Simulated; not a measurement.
Input:

Input:
```yaml
crystal:
  lattice:
    - [0.0, 3.0283627694, 3.0283627694]
    - [3.0283627694, 0.0, 3.0283627694]
    - [3.0283627694, 3.0283627694, 0.0]
  atoms:
    - { symbol: Sn, position: [0.0, 0.0, 0.0] }
    - { symbol: Se, position: [0.5, 0.5, 0.5] }
kpoints:
  mp_grid: { grid: [6, 6, 6] }
hamiltonian:
  xc: hse06
  pseudopotentials: { kind: paw }
scf:
  n_extra_bands: 6
  occupations: { method: gaussian, width: 0.02 }
output:
  eigenvalues: true
  eigenstates:
    e_range: [-9.0, 8.0]
    kpoints:
      - [0.0, 0.0, 0.0]  # GAMMA
      - [0.5, 0.0, 0.5]  # X
      - [0.5, 0.5, 0.5]  # L
      - [0.5, 0.25, 0.75]  # W
      - [0.375, 0.375, 0.75]  # K
      - [0.625, 0.25, 0.625]  # U
```

Output (shortened):

```
Pseudopotential: Sn, paw, valence charge 14
Pseudopotential: Se, paw, valence charge 16
Functional definition: HSE06
Crystal: 2 atoms, lattice volume = 55.546 Å³
Basis set: ecut = 420 eV, 1067 PW (Γ)
Bands: 21, of which v1, the nominal top of the filled ones, is band 15 counted from 1 (14 counted from 0)
Symmetry: 48 space group operations
Space group: Fm-3m (ITA 225), of the structure as read, at distance tolerance 3.8e-5 Å
k-points: 16 of 216
SCF iter   1: F=—  HF=-11494.179135 eV  |F-HF|=—  |Δ(HF+E_count)|=         —  Δρ=9.69e-4  dr2=7.19e-4  ethr=1.77e-3  ⟨swp⟩=11.4  Hψ=1491  notcnv=1
preconditioner: auto → none
SCF iter   2: F=—  HF=-11494.179369 eV  |F-HF|=—  |Δ(HF+E_count)|=   2.35e-4  Δρ=4.25e-4  dr2=1.30e-4  ethr=2.40e-6  ⟨swp⟩=5.2  Hψ=1156  notcnv=0  defer=7
iter 3 solved again at ethr=3.83e-8 eV; its pass at ethr=4.33e-7 eV (dr2=1.15e-5 eV) is discarded
SCF iter   3: F=-11494.179377 eV  HF=-11494.179357 eV  |F-HF|=2.02e-5  |Δ(HF+E_count)|=   1.30e-5  Δρ=2.03e-4  dr2=1.10e-5  ethr=3.83e-8  ⟨swp⟩=2.8  Hψ=1260  notcnv=0  defer=2
SCF 1 stopped early in 3 iterations: F = -11494.179377 eV  dr2 = 1.10e-5
Crystal: 2 atoms, lattice volume = 55.546 Å³
Exchange kernel: α = 0.2500, screened, ω = 0.2079 Å⁻¹, Wigner–Seitz truncation, v(0) = 1046.8291 eV·Å³, q-mesh 6×6×6, nearest image of the exchange supercell L …
Frozen-core exchange: fock
SCF iter   1: F=—  HF=-11499.655132 eV  |F-HF|=—  |Δ(HF+E_count)|=         —  Δρ=4.80e-3  dr2=1.50e-2  ethr=3.68e-7  ⟨swp⟩=7.5  Hψ=1684  notcnv=0
preconditioner: auto → none
SCF iter   2: F=—  HF=-11499.646598 eV  |F-HF|=—  |Δ(HF+E_count)|=   8.53e-3  Δρ=2.44e-3  dr2=3.59e-3  ethr=3.68e-7  ⟨swp⟩=4.8  Hψ=1149  notcnv=0
SCF iter   3: F=—  HF=-11499.645956 eV  |F-HF|=—  |Δ(HF+E_count)|=   6.42e-4  Δρ=7.97e-4  dr2=9.54e-4  ethr=3.68e-7  ⟨swp⟩=4.0  Hψ=959  notcnv=0
SCF iter   4: F=—  HF=-11499.651866 eV  |F-HF|=—  |Δ(HF+E_count)|=   5.91e-3  Δρ=6.79e-4  dr2=2.85e-4  ethr=3.68e-7  ⟨swp⟩=4.1  Hψ=1198  notcnv=0
SCF iter   5: F=—  HF=-11499.651761 eV  |F-HF|=—  |Δ(HF+E_count)|=   1.04e-4  Δρ=8.73e-5  dr2=1.06e-5  ethr=3.68e-7  ⟨swp⟩=3.1  Hψ=793  notcnv=0
SCF iter   6: F=-11499.651826 eV  HF=-11499.651827 eV  |F-HF|=1.12e-6  |Δ(HF+E_count)|=   6.53e-5  Δρ=6.82e-5  dr2=2.70e-6  ethr=8.53e-9  ⟨swp⟩=4.2  Hψ=1032  notcnv=0
SCF 2 stopped early in 6 iterations: F = -11499.651826 eV  dr2 = 2.70e-6
hybrid outer 1: dexx = +6.547e-3 eV, tail = 7.72e-5 eV
Crystal: 2 atoms, lattice volume = 55.546 Å³
Exchange kernel: α = 0.2500, screened, ω = 0.2079 Å⁻¹, Wigner–Seitz truncation, v(0) = 1046.8291 eV·Å³, q-mesh 6×6×6, nearest image of the exchange supercell L …
Frozen-core exchange: fock
SCF iter   1: F=—  HF=-11499.651768 eV  |F-HF|=—  |Δ(HF+E_count)|=         —  Δρ=4.42e-5  dr2=5.36e-7  ethr=1.29e-6  ⟨swp⟩=3.6  Hψ=702  notcnv=0
preconditioner: auto → none
SCF iter   2: F=—  HF=-11499.651769 eV  |F-HF|=—  |Δ(HF+E_count)|=   1.27e-6  Δρ=2.30e-5  dr2=2.19e-7  ethr=1.46e-9  ⟨swp⟩=4.1  Hψ=1115  notcnv=0
SCF iter   3: F=—  HF=-11499.651769 eV  |F-HF|=—  |Δ(HF+E_count)|=   1.68e-8  Δρ=9.97e-6  dr2=1.19e-7  ethr=3.99e-10  ⟨swp⟩=2.0  Hψ=579  notcnv=0
SCF iter   4: F=-11499.651770 eV  HF=-11499.651770 eV  |F-HF|=3.72e-8  |Δ(HF+E_count)|=   5.36e-7  Δρ=7.96e-6  dr2=4.94e-8  ethr=6.92e-11  ⟨swp⟩=4.4  Hψ=1156  notcnv=0  defer=1
SCF 3 converged in 4 iterations: F = -11499.651770 eV  dr2 = 4.94e-8
hybrid outer 2: dexx = +5.444e-7 eV, tail = 1.17e-7 eV, Δε = 3.77e-3 eV (about 3.04e-4 eV left of the loop's levels)
NSCF: frozen V_eff on 6 k-points
hybrid SCF converged: 2 outer / 10 inner (+3 warm-up), last move |dexx| = 5.44e-7 eV, tail = 1.17e-7 eV
Stability not checked (fock_operator)
Free energy (F): -11499.651770 eV
Frozen-core exchange: fock
Harris-Foulkes:  -11499.651770 eV  (|F-HF|=3.72e-8)
Internal energy: -11499.651770 eV  (E = F + TS)
E sigma→0 (E₀):  -11499.651770 eV
Fermi energy:    9.081430 eV
--- Per-component energies (eV) ---
  E_band       = -558.716260
  E_kinetic    = 300.969765
  E_local      = -3351.825233  (includes V_loc(G=0)·N_el)
  E_nonlocal   = -630.146675
  E_hartree    = 1761.222166
  E_xc         = -384.591548
  E_vxc        = -155.662496  (∫ρ·V_xc dr)
  E_exx        = -104.186128  (= α·E_x^exact, valence–valence)
  E_paw        = -6046.464544  (= ΣΔE_a)
  E_vpaw       = -36.131541  (= ΣTr[D̂ρ^β])
  E_aug_tail   = -0.000550  (compensation charges beyond the density's cutoff)
  E_ewald      = -3043.816914
  E_core_change = -0.812107  (= ΣΔE_core)
  E_smearing   =  0.000000  (= −TS)
  E_closure    =  0.000000  (closes the sum)
  Σ components = -11499.651770   (vs F -11499.651770, Δ=0.00e0)
  [band-id]    e_kinetic+e_local+e_nonlocal+2·e_hartree+e_vxc+2·e_exx+e_vpaw+e_augmentation_tail = -558.724654   (vs E_band -558.716260, Δ=-8.39e-3)
--- Band table (eV; the first three rows and the last of 16) ---
  k-point 0: bands = ["-43.0252", "-43.0252", "-43.0217", "-43.0217", "-43.0217", "-15.2803", "-15.2803", "-15.2740", "-15.2740", "-15.2740", "-6.6489", "3.1477", "6.0978", "6.0978", "6.0978", "13.5733", "13.5733", "13.5733", "15.0617", "15.0617", "15.0617"]
  k-point 1: bands = ["-43.0252", "-43.0252", "-43.0217", "-43.0217", "-43.0217", "-15.2821", "-15.2821", "-15.2735", "-15.2716", "-15.2716", "-6.4419", "2.0609", "6.1367", "6.1367", "6.9701", "12.1191", "12.3387", "12.3387", "15.0746", "15.7227", "15.7227"]
  k-point 2: bands = ["-43.0252", "-43.0252", "-43.0217", "-43.0217", "-43.0217", "-15.2864", "-15.2864", "-15.2725", "-15.2659", "-15.2659", "-5.9466", "0.4749", "6.2571", "6.2571", "8.0956", "10.3558", "10.8447", "10.8447", "15.9849", "17.4337", "17.4337"]
  k-point 15: bands = ["-43.0252", "-43.0252", "-43.0217", "-43.0217", "-43.0216", "-15.3028", "-15.2783", "-15.2747", "-15.2636", "-15.2579", "-5.3132", "1.2212", "2.9521", "3.9128", "6.6446", "11.7101", "13.1452", "14.6717", "15.4289", "18.1797", "20.5696"]
```

Cost: roughly 2.7 core-minutes on shared cores.

The workflow started from a Materials Project entry (that database holds measured and hypothetical structures alike); the Crystallography Open Database files this formula in space group No. 225, but the cells were not matched. It is not the phase usual at ambient conditions (space group No. 62). The cell was relaxed with PBE under the symmetry of its start; phonons on a q-mesh show weakly imaginary modes. Spin–orbit coupling is left out wherever it is not named.

Potentials: the later of the program's two PAW sets.

The program is a plane-wave DFT code.
